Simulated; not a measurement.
Na2S (anti-fluorite, Fm-3m), r²SCAN (plane waves, PAW): ε∞ = 3.20, cell volume 69.01 Å³. Infrared-active transverse modes:

```tsv
ω_TO (cm⁻¹)	oscillator strength S_xx (e²/amu)
212.9	0.1894
```

Compute the static dielectric constant.

Each mode adds (4.921e7/V) S/ω²: 2.98. So ε0 = 6.18.

What LO frequency does the Lyddane–Sachs–Teller relation give?

ω_LO = ω_TO √(ε0/ε∞) = 296 cm⁻¹.

The r²SCAN relaxation kept the symmetry of its start; of distortions, only those at the zone centre were tested.

Potentials: the later of the program's two PAW sets.
